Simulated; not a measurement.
BaTiO₃:
```cif
data_Ba3O9Ti3
_chemical_formula_sum 'Ba3 Ti3 O9'
_space_group_name_H-M_alt 'R3m :H'
_space_group_IT_number 160
_space_group_name_Hall 'R 3 -2"'
_cell_length_a 5.63527
_cell_length_b 5.63527
_cell_length_c 6.92591
_cell_angle_alpha 90.000
_cell_angle_beta 90.000
_cell_angle_gamma 120.000
loop_
_atom_site_label
_atom_site_type_symbol
_atom_site_symmetry_multiplicity
_atom_site_Wyckoff_symbol
_atom_site_fract_x
_atom_site_fract_y
_atom_site_fract_z
_atom_site_occupancy
Ba1 Ba 3 a 0.00000 0.00000 0.00045 1
Ti1 Ti 3 a 0.00000 0.00000 0.51149 1
O1 O 9 b 0.16875 0.33751 0.31972 1
```
(The calculation used a cell of 5 atoms; values per cell refer to that cell.)

Relaxed with PBEsol.

**Question.** Decompose the optical modes at the zone centre into irreducible representations, and say which are infrared and Raman allowed.

**Answer.** Point group 3m: Γ_opt = 3A1 + A2 + 4E. Infrared: A1, E. Raman: A1, E.

**Question.** Assign frequencies (DFPT, PBEsol (plane waves, PAW); without the LO–TO term).

**Answer.** E 163, A1 168, E 207, A1 261, A2 275, E 292, E 473, A1 517 cm⁻¹.

This is a known low-temperature phase of the composition, computed here at zero pressure and temperature. The cell was relaxed with PBEsol under the symmetry of its start; whether a distortion lowers the energy is not shown. The run is not spin-polarised. Scalar-relativistic: spin–orbit coupling is off unless named, which matters more the heavier the elements.

Potentials: the earlier of the program's two PAW sets. The files were generated under PBE; for other functionals the program regenerates the frozen cores, and for LDA and PBEsol the local potential too.
